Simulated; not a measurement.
InAgTe₂:
```cif
data_Ag4In4Te8
_chemical_formula_sum 'In4 Te8 Ag4'
_space_group_name_H-M_alt 'I-42d'
_space_group_IT_number 122
_space_group_name_Hall 'I -4 2bw'
_cell_length_a 6.52008
_cell_length_b 6.52008
_cell_length_c 12.83490
_cell_angle_alpha 90.000
_cell_angle_beta 90.000
_cell_angle_gamma 90.000
loop_
_atom_site_label
_atom_site_type_symbol
_atom_site_symmetry_multiplicity
_atom_site_Wyckoff_symbol
_atom_site_fract_x
_atom_site_fract_y
_atom_site_fract_z
_atom_site_occupancy
In1 In 4 b 0.00000 0.00000 0.50000 1
Te1 Te 8 d 0.24693 0.25000 0.12500 1
Ag1 Ag 4 a 0.00000 0.00000 0.00000 1
```
(The calculation used a cell of 8 atoms; values per cell refer to that cell.)

Relaxed with r²SCAN.

### Question
Decompose the optical modes at the zone centre into irreducible representations, and say which are infrared and Raman allowed.

### Answer
Point group -42m: Γ_opt = A1 + 2A2 + 3B1 + 3B2 + 6E. Infrared: B2, E. Raman: A1, B1, B2, E.

### Question
Assign frequencies (DFPT, DFT-r²SCAN with PAW potentials; without the LO–TO term).

### Answer
E 29, B2 44, B1 51, E 53, E 100, B1 113, A2 116, A1 120, B2 125, E 127, A2 132, E 161, B2 162, E 163, B1 164 cm⁻¹.

Subscripts of B labels follow the axes of the standard setting.

The cell was relaxed with r²SCAN under the symmetry of its start. No spin polarisation was allowed. Scalar-relativistic: spin–orbit coupling is off unless named, which matters more the heavier the elements.

Potentials: the later of the program's two PAW sets.
